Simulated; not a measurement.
Profile along the Ag–Ag line in hypothetical Ag (simple cubic)

hypothetical Ag (simple cubic), conventional cell a = b = c = 2.750 Å, α = β = γ = 90.00°. The calculation uses the primitive cell of 1 atom, to which meshes and values per cell refer.

Fields along a shortest Ag–Ag line of a {100} plane (2.75 Å), from Ag to Ag, interpolated on the slice's grid (step about 0.1 Å). All values below come from PBE (plane waves to 420 eV, PAW, scalar-relativistic). k mesh 17×17×17. These are valence fields of a PAW run, semicore shells included where kept as valence: close to a nucleus they are smooth pseudo fields. Ag was placed on the given prototype; in this space group it isn't among the measured cells at hand, so it is a hypothetical phase, unless it forms under other conditions; the measured ambient cells at hand have space group No. 225. Ag was relaxed with its symmetry unable to fall.

| distance from Ag (Å) | valence electron density (e/Å³) | electron localisation function |
|---|---|---|
| 0.00 | 21.15 | x |
| 0.14 | 19.74 | x |
| 0.28 | 16.09 | x |
| 0.41 | 11.46 | x |
| 0.55 | 7.07 | 0.58 |
| 0.69 | 3.72 | 0.49 |
| 0.83 | 1.69 | 0.39 |
| 0.96 | 0.77 | 0.28 |
| 1.10 | 0.43 | 0.20 |
| 1.24 | 0.30 | 0.17 |
| 1.38 | 0.26 | 0.17 |
| 1.51 | 0.30 | 0.17 |
| 1.65 | 0.43 | 0.20 |
| 1.79 | 0.77 | 0.28 |
| 1.93 | 1.69 | 0.39 |
| 2.06 | 3.72 | 0.49 |
| 2.20 | 7.07 | 0.58 |
| 2.34 | 11.46 | x |
| 2.48 | 16.09 | x |
| 2.61 | 19.74 | x |
| 2.75 | 21.15 | x |

x: too close to a nucleus for the ELF to mean much.

Density on the Ag–Ag line (2.75 Å) at its midpoint: 0.26 e/Å³. ELF at that point: 0.17.
